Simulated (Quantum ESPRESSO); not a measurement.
Field gradients of SnH₈(NF₃)₂ from a PBE PAW density (pw.x of a modified build of Quantum ESPRESSO, JTH datasets) with the all-electron reconstruction of Petrilli and co-workers. The input of pw.x:

```
&CONTROL
  calculation = 'scf'
  prefix = 'x'
  pseudo_dir = './pseudo'
  outdir = './out'
  tprnfor = .true.
/
&SYSTEM
  ibrav = 0
  nat = 17
  ntyp = 4
  ecutwfc = 60
  ecutrho = 240
  occupations = 'fixed'
  nbnd = 41
/
&ELECTRONS
  conv_thr = 1e-11
/
ATOMIC_SPECIES
Sn 118.710 Sn.GGA_PBE-JTH.UPF
H 1.008 H.GGA_PBE-JTH.UPF
N 14.007 N.GGA_PBE-JTH.UPF
F 18.998 F.GGA_PBE-JTH.UPF
CELL_PARAMETERS angstrom
    6.286440112858     0.000000000000     0.000000000000
   -3.143220056429     5.444216837104     0.000000000000
    0.000000000000     0.000000000000     4.840690000000
ATOMIC_POSITIONS crystal
Sn     0.000000000000     0.000000000000     0.000000000000
H      0.333333333333     0.666666666667     0.838506715220
H      0.666666666667     0.333333333333     0.161493284780
H      0.510670000000     0.755335000000     0.557470000000
H      0.489330000000     0.244665000000     0.442530000000
H      0.244665000000     0.755335000000     0.557470000000
H      0.755335000000     0.244665000000     0.442530000000
H      0.244665000000     0.489330000000     0.557470000000
H      0.755335000000     0.510670000000     0.442530000000
N      0.333333333333     0.666666666667     0.634870000000
N      0.666666666667     0.333333333333     0.365130000000
F      0.304970000000     0.152485000000     0.767270000000
F      0.695030000000     0.847515000000     0.232730000000
F      0.847515000000     0.152485000000     0.767270000000
F      0.152485000000     0.847515000000     0.232730000000
F      0.847515000000     0.695030000000     0.767270000000
F      0.152485000000     0.304970000000     0.232730000000
K_POINTS automatic
4 4 5 0 0 0
```
The cell was made here from a computed Materials Project entry: H2 and its equivalents moved by 0.04 Å along (0.00, 0.00, -1.00), space group kept. The parent is SnH8(NF3)2 in P-3m1; whether this form has been observed was not checked. Stability against distortions was not tested.

Vzz is the sum of three terms, each taken along its main axis: the smooth valence density, the ions (nucleus and frozen core) with the augmentation charges of all other spheres, and the all-electron minus smooth density in the atom's own sphere. The split hangs on the datasets.  Cores are frozen. Against all-electron runs on small test molecules, this scheme's |Vzz| missed by −3 to +1 % on H, under 1 % on N, −6 to +4 % (−29 % in KF) on F. Sn had no test against all-electron runs. Spin–orbit coupling is left out, a limit on Sn.

```tsv
site	smooth valence density	ions and other spheres	own sphere	Vzz (a.u.)
Sn (atom 1)	-0.021	0.021	?	?
H1 (atoms 2, 3)	-1.089	1.524	?	?
H2 (atoms 4, 5, 6, 7, 8, 9)	-1.168	1.459	?	?
N (atoms 10, 11)	0.004	0.021	?	?
F (atoms 12, 13, 14, 15, 16, 17)	-0.129	0.355	?	?
```

Complete the blanks.


- Sn (atom 1), own sphere: 0.126
- Sn (atom 1), Vzz (a.u.): 0.126
- H1 (atoms 2, 3), own sphere: -0.004
- H1 (atoms 2, 3), Vzz (a.u.): 0.431
- H2 (atoms 4, 5, 6, 7, 8, 9), own sphere: -0.004
- H2 (atoms 4, 5, 6, 7, 8, 9), Vzz (a.u.): 0.287
- N (atoms 10, 11), own sphere: 0.010
- N (atoms 10, 11), Vzz (a.u.): 0.035
- F (atoms 12, 13, 14, 15, 16, 17), own sphere: 1.059
- F (atoms 12, 13, 14, 15, 16, 17), Vzz (a.u.): 1.285
